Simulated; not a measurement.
# What DFT gives for YbIr$_{2}$

```
CELL_PARAMETERS angstrom
0.00000 3.82054 3.82054
3.82054 0.00000 3.82054
3.82054 3.82054 0.00000
ATOMIC_POSITIONS crystal
Ir 0.62500 0.62500 0.62500
Ir 0.12500 0.62500 0.62500
Ir 0.62500 0.62500 0.12500
Ir 0.62500 0.12500 0.62500
Yb 0.00000 0.00000 0.00000
Yb 0.25000 0.25000 0.25000
```

Single point with r2SCAN, no spin polarisation. Cutoff 500 eV, PAW datasets, 5×5×5 Γ-centred k mesh, cold filling (width 0.0272 eV).

Problem. What does the stress say?

Solution. The pressure is -10.1 GPa (compression positive), so with the atoms held at these fractions the cell would first shrink.

Problem. Give the Bader charges.

Solution. Bader charges in e: Yb +1.49, Ir -0.75. In the mean Yb gives up most and Ir takes most.

Problem. What is the formation energy?

Solution. -0.69 eV an atom against the elements' usual phases (free molecules for gases, crystals otherwise, with no correction for O₂ or N₂), so it is bound against them; other compounds may still compete. Relaxing would lower it.

Problem. Metal or insulator?

Solution. It is a metal, with about 43 states/eV a cell as the mean within 0.25 eV of the Fermi level, mostly Yb f (86 %) and Ir d (12 %).

Origin: a known structure type with other elements, at an estimated volume, so it need not be a known compound. Caveats: no spin polarisation, so a magnetic state may lie lower; f levels without a U or exact exchange are poorly placed.

The run behind this (6 atoms in its input) needed 43 s (wall time) on one thread (processor not recorded). The program was a development build.
